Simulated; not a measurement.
MgSe:
```
CELL_PARAMETERS angstrom
      4.17184     0.00000     0.00000
     -2.08592     3.61292     0.00000
      0.00000     0.00000     6.71487
ATOMIC_POSITIONS crystal
  Mg 0.66667 0.33333 0.49778
  Mg 0.33333 0.66667 0.99778
  Se 0.66667 0.33333 0.87722
  Se 0.33333 0.66667 0.37722
```

Relaxed with LDA. Special points in fractions of this cell's reciprocal vectors: Γ (0.000, 0.000, 0.000); M (0.500, 0.000, 0.000); K (0.333, 0.333, 0.000); A (0.000, 0.000, 0.500); L (0.500, 0.000, 0.500); H (0.333, 0.333, 0.500).

Q: List the band energies nearest the valence-band maximum at these points for plane-wave PAW LDA.

A: In eV from the valence-band maximum; about four levels below and three above (degenerate sets whole), none deeper than 8.9 eV; points with the same levels are listed once.

```csv
k,below,above
Γ,-0.55 -0.55 -0.09 -0.09 0.00,2.55 3.80 6.72 6.72
M,-2.05 -1.31 -1.04 -0.47,3.99 4.55 5.07
K,-2.54 -2.54 -1.47 -1.47 -1.46,4.17 6.70 6.89 6.89
A,-0.33 -0.33 -0.33 -0.33,4.10 4.10 6.92 6.92 6.92 6.92
L,-0.93 -0.93 -0.90 -0.90,3.90 3.90 5.49 5.49
H,-2.13 -2.13 -0.59 -0.59,4.93 4.93 5.86 5.86
```

Space group P6_3mc (wurtzite). The workflow started from a Materials Project entry (that database holds measured and hypothetical structures alike); the Crystallography Open Database copy checked does not list it. COD files the formula under space group No. 225. Whether it is the stable phase at ambient conditions was not checked. Symmetry was held in the LDA relaxation; its stability against distortions is not shown here. Scalar-relativistic: spin–orbit coupling is off unless named, which matters more the heavier the elements.

Potentials: the earlier of the program's two PAW sets. The files were generated under PBE; for other functionals the program regenerates the frozen cores, and for LDA and PBEsol the local potential too.
